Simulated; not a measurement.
A: PbS (rock salt), a = b = c = 6.0091 Å, α = β = γ = 90.00°
B: hypothetical Ti (diamond), a = 5.679 Å, b = 5.679 Å, c = 5.679 Å, α = 90.00°, β = 90.00°, γ = 90.00°
C: Hf3N4 (space group I-43d), a = b = c = 6.734 Å, α = β = γ = 90.00°

Scan: energy against volume (even scaling of the relaxed cell, symmetry kept). All come from one method, each on a k mesh of its own. All were relaxed with their symmetry unable to fall. Hf3N4 is run without spin polarisation. Spin-orbit coupling is left out. The relaxation of PbS began in Pnma and ended in this group. Ti is run without spin polarisation. Ti was placed on the diamond prototype; in this space group it isn't among the measured cells at hand, so it is a hypothetical phase, unless it forms under other conditions; the measured ambient cells at hand have space group No. 194 or 229.

### Question
Order them by bulk modulus (fitted) (lowest first) at the level PBE (plane waves to 420 eV, PAW, scalar-relativistic).

### Answer
B (35.8 GPa), A (52.7 GPa), C (198 GPa)

(A scan under strain: stresses follow from slopes of the energy per volume, elastic moduli from its curvatures.)
